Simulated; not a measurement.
Given:

As2Ru:
```yaml
crystal:
  lattice:
    - [5.48287, 0.00000, 0.00000]
    - [0.00000, 6.23879, 0.00000]
    - [0.00000, 0.00000, 3.01018]
  atoms:
    - { symbol: As, position: [0.32904, 0.86540, 0.50000] }
    - { symbol: As, position: [0.67096, 0.13460, 0.50000] }
    - { symbol: As, position: [0.82904, 0.63460, 0.00000] }
    - { symbol: As, position: [0.17096, 0.36540, 0.00000] }
    - { symbol: Ru, position: [0.50000, 0.50000, 0.50000] }
    - { symbol: Ru, position: [0.00000, 0.00000, 0.00000] }
```

This is the PBE-relaxed structure. Tensor components refer to the Cartesian frame of this cell.

Question: All from PBE in a plane-wave PAW code, unless another level is named. Predict the band gap.

Answer: 0.45 eV (indirect).

Question: What about the smallest direct gap on the standard path?

Answer: 1.06 eV.

Question: Give the formation energy from the elements (no fitted shifts).

Answer: -384 meV/atom.

Question: Next, the conduction-band minimum?

Answer: on the Γ–Z line, 50 % of the way from Γ (k = 0.000, 0.000, 0.250) (2 equivalent valleys).

Space group Pnnm. The first step of the workflow began from a Materials Project structure, measured or hypothetical; the Crystallography Open Database files this formula in space group No. 58, but the cells were not matched. Whether it is the stable phase at ambient conditions was not checked. Symmetry was held in the PBE relaxation; whether a distortion lowers the energy is not shown. No spin polarisation was allowed. The references are the lowest solids computed at this level, not always the standard phases. Scalar-relativistic: spin–orbit coupling is off unless named, which matters more the heavier the elements.

Potentials: the later of the program's two PAW sets.
